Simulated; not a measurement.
Ta2NO2:
```yaml
crystal:
  lattice:
    - [3.11778, 0.00000, 0.00000]
    - [-1.55889, 2.70007, 0.00000]
    - [0.00000, 0.00000, 35.00000]
  atoms:
    - { symbol: O, position: [0.33333, 0.66667, 0.43573] }
    - { symbol: Ta, position: [0.66667, 0.33333, 0.46622] }
    - { symbol: N, position: [0.00000, 0.00000, 0.50000] }
    - { symbol: Ta, position: [0.33333, 0.66667, 0.53378] }
    - { symbol: O, position: [0.66667, 0.33333, 0.56427] }
```
The layer is periodic in x and y and isolated along z.

Relaxed with r²SCAN+D4.

Task: All from the unnamed program at the r²SCAN+D4 level (PAW), unless another level is named. Give the electronic character.

Result: metallic.

Task: Give the gap with spin–orbit coupling.

Result: none.

Task: And the work function?

Result: 5.26 eV.

Space group P-3m1 (M2XT2 MXene (fcc sites)-type). The layer was typed in or built on a layer type; whether it exists free-standing was not checked. The r²SCAN+D4 relaxation kept the symmetry of its start; whether a distortion lowers the energy is not shown. The workflow began spin-polarised and lost its moments. Spin–orbit coupling is left out wherever it is not named.

Potentials: the later of the program's two PAW sets.
